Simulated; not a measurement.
A run. Input:

Input:
```yaml
crystal:
  lattice:
    - [3.9761847425, 0.0, 0.0]
    - [0.0, 3.9761847425, 0.0]
    - [0.0, 0.0, 3.9761847425]
  atoms:
    - { symbol: Na, position: [0.0, 0.0, 0.0] }
    - { symbol: Nb, position: [0.5, 0.5, 0.5] }
    - { symbol: O, position: [0.0, 0.5, 0.5] }
    - { symbol: O, position: [0.5, 0.5, 0.0] }
    - { symbol: O, position: [0.5, 0.0, 0.5] }
kpoints:
  mp_grid: { grid: [6, 6, 6] }
  band_path:
    path:
      - [[0.0, 0.0, 0.0], [0.0, 0.5, 0.0], [0.5, 0.5, 0.0], [0.0, 0.0, 0.0], [0.5, 0.5, 0.5], [0.0, 0.5, 0.0]]  # Γ-X-M-Γ-R-X
      - [[0.5, 0.5, 0.5], [0.5, 0.5, 0.0]]  # R-M
      - [VBM, CBM]
    npoints: 12
basis: { xc_grid: 2 }
hamiltonian:
  xc: pbe
  pseudopotentials: { kind: paw }
magnetization: { noncollinear: true, spin_orbit: true }
scf:
  n_extra_bands: 12
  convergence: { dr2_threshold: 0.0000000001 }
  occupations: { method: gaussian, width: 0.01 }
checkpoint: { write: soc.run }
output: { eigenvalues: true }
```

Output (shortened):

```
Pseudopotential: Na, paw_fr, valence charge 9
Pseudopotential: Nb, paw_fr, valence charge 13
Pseudopotential: O, paw_fr, valence charge 6
Functional definition: PBE
non-collinear run that drives no moment, with spin-orbit …
Crystal: 5 atoms, lattice volume = 62.864 Å³
Basis set: ecut = 420 eV, 1237 PW (Γ), exchange–correlation on 54×54×54 points (8 copies of the dense FFT grid, shifted against one another)
Bands: 52, of which v1, the nominal top of the filled ones, is band 40 counted from 1 (39 counted from 0)
Symmetry: 48 space group operations + 48 with time reversal
k-points: 20 of 216
Projection manifold: j_resolved (fully-relativistic pseudo-atomic orbitals)
SCF iter   1: F=—  HF=-7748.403077 eV  |F-HF|=—  |Δ(HF+E_count)|=         —  Δρ=8.91e-2  dr2=5.13e0  dr2_m=0.00e0 (ungated)  ethr=3.10e-3  |M|=0.00e0 ∫|m|=0.00e0 μB  |m|>n=0.0e0 m-floor=0.0e0 τ_xc=0.0e0  β_m=0.30  ⟨swp⟩=7.5  Hψ=2393  notcnv=0  defer=6
preconditioner: auto → Resta (q_TF=auto, 2.530 Å⁻¹)
spin=Noncollinear: Resta preconditioning applied to the charge; magnetization (m_x, m_y, m_z) channels mix plain (no charge-response kernel on spin).
SCF iter   2: F=—  HF=-7747.370869 eV  |F-HF|=—  |Δ(HF+E_count)|=    1.03e0  Δρ=5.18e-2  dr2=1.36e0  dr2_m=0.00e0 (ungated)  ethr=3.10e-3  |M|=0.00e0 ∫|m|=0.00e0 μB  |m|>n=0.0e0 m-floor=0.0e0 τ_xc=0.0e0  β_m=0.43  ⟨swp⟩=2.2  Hψ=951  notcnv=0  defer=110
SCF iter   3: F=—  HF=-7747.064524 eV  |F-HF|=—  |Δ(HF+E_count)|=   3.06e-1  Δρ=2.21e-2  dr2=2.03e-1  dr2_m=0.00e0 (ungated)  ethr=3.10e-3  |M|=0.00e0 ∫|m|=0.00e0 μB  |m|>n=0.0e0 m-floor=0.0e0 τ_xc=0.0e0  β_m=0.59  ⟨swp⟩=2.0  Hψ=830  notcnv=0  defer=110
SCF iter   4: F=—  HF=-7747.034184 eV  |F-HF|=—  |Δ(HF+E_count)|=   3.03e-2  Δρ=4.28e-3  dr2=1.20e-2  dr2_m=0.00e0 (ungated)  ethr=5.09e-4  |M|=0.00e0 ∫|m|=0.00e0 μB  |m|>n=0.0e0 m-floor=0.0e0 τ_xc=0.0e0  β_m=0.71  ⟨swp⟩=2.2  Hψ=834  notcnv=0  defer=110
SCF iter   5: F=—  HF=-7747.035240 eV  |F-HF|=—  |Δ(HF+E_count)|=   1.06e-3  Δρ=1.42e-3  dr2=1.01e-3  dr2_m=0.00e0 (ungated)  ethr=2.99e-5  |M|=0.00e0 ∫|m|=0.00e0 μB  |m|>n=0.0e0 m-floor=0.0e0 τ_xc=0.0e0  β_m=0.86  ⟨swp⟩=3.3  Hψ=935  notcnv=0  defer=106
SCF iter   6: F=—  HF=-7747.035688 eV  |F-HF|=—  |Δ(HF+E_count)|=   4.48e-4  Δρ=2.77e-4  dr2=5.08e-5  dr2_m=0.00e0 (ungated)  ethr=2.51e-6  |M|=0.00e0 ∫|m|=0.00e0 μB  |m|>n=0.0e0 m-floor=0.0e0 τ_xc=0.0e0  β_m=0.93  ⟨swp⟩=2.0  Hψ=714  notcnv=0  defer=106
SCF iter   7: F=—  HF=-7747.035699 eV  |F-HF|=—  |Δ(HF+E_count)|=   1.05e-5  Δρ=7.76e-5  dr2=4.77e-6  dr2_m=0.00e0 (ungated)  ethr=1.27e-7  |M|=0.00e0 ∫|m|=0.00e0 μB  |m|>n=0.0e0 m-floor=0.0e0 τ_xc=0.0e0  β_m=0.88  ⟨swp⟩=2.3  Hψ=735  notcnv=0  defer=106
SCF iter   8: F=—  HF=-7747.035698 eV  |F-HF|=—  |Δ(HF+E_count)|=   9.97e-8  Δρ=2.58e-5  dr2=5.66e-7  dr2_m=0.00e0 (ungated)  ethr=1.19e-8  |M|=0.00e0 ∫|m|=0.00e0 μB  |m|>n=0.0e0 m-floor=0.0e0 τ_xc=0.0e0  β_m=0.94  ⟨swp⟩=2.0  Hψ=699  notcnv=0  defer=106
SCF iter  11: F=-7747.035700 eV  HF=-7747.035700 eV  |F-HF|=1.46e-11  |Δ(HF+E_count)|=  5.87e-10  Δρ=1.32e-7  dr2=1.28e-11  dr2_m=0.00e0 (ungated)  ethr=1.00e-12  |M|=0.00e0 ∫|m|=0.00e0 μB  |m|>n=0.0e0 m-floor=0.0e0 τ_xc=0.0e0  ⟨swp⟩=9.8  Hψ=1655  notcnv=0
SCF 1 converged in 11 iterations: F = -7747.035700 eV  dr2 = 1.28e-11
NSCF: frozen V_eff on 20 k-points
NSCF: frozen V_eff on 20 k-points
NSCF: frozen V_eff on 20 k-points
NSCF: frozen V_eff on 20 k-points
NSCF: frozen V_eff on 4 k-points
NSCF: frozen V_eff on 6 k-points
NSCF: frozen V_eff on 6 k-points
NSCF: frozen V_eff on 6 k-points
NSCF: frozen V_eff on 6 k-points
NSCF: frozen V_eff on 3 k-points
NSCF: frozen V_eff on 87 k-points
SCF converged after 11 iterations
Magnetization: |M| = 0.0000 μB,  M = (+0.0000, +0.0000, +0.0000) μB
Absolute magnetization: 0.0000 μB (∫|m|)
  site 0: m = (+0.0000, +0.0000, +0.0000) μB, |m| = 0.0000 μB  (R = 1.16 Å)
  site 1: m = (+0.0000, +0.0000, +0.0000) μB, |m| = 0.0000 μB  (R = 0.82 Å)
  site 2: m = (+0.0000, +0.0000, +0.0000) μB, |m| = 0.0000 μB  (R = 0.82 Å)
  site 3: m = (+0.0000, +0.0000, +0.0000) μB, |m| = 0.0000 μB  (R = 0.82 Å)
  site 4: m = (+0.0000, +0.0000, +0.0000) μB, |m| = 0.0000 μB  (R = 0.82 Å)
Free energy (F): -7747.035700 eV
Harris-Foulkes:  -7747.035700 eV  (|F-HF|=1.46e-11)
Internal energy: -7747.035700 eV  (E = F + TS)
E sigma→0 (E₀):  -7747.035700 eV
Fermi energy:    7.950606 eV
--- Per-component energies (eV) ---
  E_band       = -387.010225
  E_kinetic    = 1040.177301
  E_local      = -3165.130073  (includes V_loc(G=0)·N_el)
  E_nonlocal   = 372.036280
  E_hartree    = 1082.236545
  E_xc         = -436.891023
  E_vxc        = -546.632051  (∫ρ·V_xc dr)
  E_paw        = -3809.538050  (= ΣΔE_a)
  E_vpaw       = -251.941829  (= ΣTr[D̂ρ^β])
  E_aug_tail   = 0.007192  (compensation charges beyond the density's cutoff)
  E_ewald      = -2829.933871
  E_smearing   =  0.000000  (= −TS)
  E_closure    =  0.000000  (closes the sum)
  Σ components = -7747.035700   (vs F -7747.035700, Δ=0.00e0)
  [band-id]    e_kinetic+e_local+e_nonlocal+2·e_hartree+e_vxc+e_vpaw+e_augmentation_tail = -387.010090   (vs E_band -387.010225, Δ=1.35e-4)
--- Band table (eV; the first three rows and the last of 20) ---
  k-point 0: bands = ["-47.7142", "-47.7142", "-42.9399", "-42.9399", "-25.2514", "-25.2514", "-23.1569", "-23.1569", "-23.1569", "-23.1569", "-14.9697", "-14.9697", "-14.7909", "-14.7909", "-14.7909", "-14.7909", "-10.1847", "-10.1847", "-9.6778", "-9.6778", …
  k-point 1: bands = ["-47.7137", "-47.7137", "-42.9399", "-42.9399", "-25.2601", "-25.2601", "-23.1843", "-23.1843", "-23.1554", "-23.1554", "-14.9713", "-14.9713", "-14.7944", "-14.7944", "-14.7906", "-14.7906", "-10.0895", "-10.0895", "-9.6727", "-9.6727", …
  k-point 2: bands = ["-47.7126", "-47.7126", "-42.9398", "-42.9398", "-25.2781", "-25.2781", "-23.2371", "-23.2371", "-23.1525", "-23.1525", "-14.9747", "-14.9747", "-14.8012", "-14.8012", "-14.7902", "-14.7902", "-9.9914", "-9.9914", "-9.6626", "-9.6626", …
  k-point 19: bands = ["-47.7076", "-47.7076", "-42.9392", "-42.9392", "-25.3524", "-25.3524", "-23.3082", "-23.3082", "-23.3082", "-23.3082", "-14.9788", "-14.9788", "-14.8004", "-14.8004", "-14.8004", "-14.8004", "-8.7375", "-8.7375", "-8.5625", "-8.5625", …
```

Cost: roughly 90 core-seconds on shared cores.

Space group Pm-3m (cubic perovskite). This is a known high-temperature phase of the composition, computed here at zero pressure and temperature. Symmetry was held in the PBE relaxation. At this level the phase is dynamically unstable (imaginary phonons). No spin polarisation was allowed.

Potentials: the later of the program's two PAW sets.

The program is a plane-wave DFT code.
